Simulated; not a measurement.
**Question.** Name crystals whose computed values (plane-wave PAW PBEsol) fall in these windows: Θ_D (K) 520 to 710; B₀ by P(V) fit (GPa) 250 to 320; G_Hill (GPa) 140 to 170.

**Answer.** 

```
crystal                                                   Θ_D (K)  B₀ by P(V) fit (GPa)  G_Hill (GPa)
--------------------------------------------------------  -------  --------------------  ------------
SiB2Mo5, I4/mcm (Si on 4a, B on 8h, Mo on 4c, Mo on 16l)      592                   287           152
Mo2C, P-3m1 (Mo on 2d, C on 1b)                               586                   287           153
ZrN, NiAs type                                                674                   264           160
ZrN, rock salt                                                679                   269           162
Nb4N3, I4/mmm (Nb on 4c, Nb on 4e, N on 4d, N on 2a)          631                   303           156
```
Others may fit too.

Not the usual ambient phase: ZrN, NiAs type. Standing as an ambient phase not checked: SiB2Mo5, I4/mcm (Si on 4a, B on 8h, Mo on 4c, Mo on 16l); Mo2C, P-3m1 (Mo on 2d, C on 1b); Nb4N3, I4/mmm (Nb on 4c, Nb on 4e, N on 4d, N on 2a). All cells were relaxed under the symmetry of their starts (and spin orders); stability against distortions was not tested throughout. Rows with no word on spin ran without spin polarisation. Spin–orbit coupling is left out wherever it is not named.

Potentials: the later of the program's two PAW sets.
